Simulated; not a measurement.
From formation energies to a reaction energy: SnAs2Se

Level of theory: DFT PBE, scalar-relativistic, plane waves, PAW. All cells share a 420 eV cutoff and Γ-centred k meshes spaced at most about 0.3 Å⁻¹ (about 0.25 or finer for metals, 2π included). No spin polarisation.

The zero of energy is the elements' standard structures at the same level; no fitted shifts are applied. The references include grey tin.

All energies are static (0 K, no zero-point motion). No dispersion correction is applied, so the spacing and binding between layers, chains or molecules are poorly described (SnSe Pnma). The reference forms of As and Se are held partly by dispersion forces, which this level lacks.

A trial structure of SnAs2Se (reached from: Cr2GaC type (P6_3/mmc); relaxed: space group P6_3/mmc (No. 194), a = 3.970 Å, c = 13.637 Å) has a formation energy of 0.111 eV/atom. At its composition the lowest mixture among the elements and 10 reference phases computed alike (others may be missing) consists of these:

| phase | source | ΔE_f (eV/atom) |
| --- | --- | --- |
| As (solid) | element | -0.001 |
| SnSe (Pnma) | Materials Project | -0.438 |

The lowest database cell of As (-0.001) lies slightly below the reference, hence the non-zero entry.

Question: Write the balanced decomposition and find its energy per atom, per formula unit and per mole of formula units.

Answer: Balancing Sn, As and Se gives SnAs2Se → 2 As + SnSe. The left side holds 4 atoms, and the products take 2/4 (As) and 2/4 (SnSe) of them. The mixture therefore lies at 2/4 × (-0.001) + 2/4 × (-0.438) = -0.220 eV/atom. The reaction energy is -0.220 − (0.111) = -0.331 eV/atom. Times 4 atoms that is -1.324 eV per SnAs2Se, and times 96.485 it is -128 kJ per mole of SnAs2Se. Decomposition is downhill, so the trial structure is unstable against this mixture.
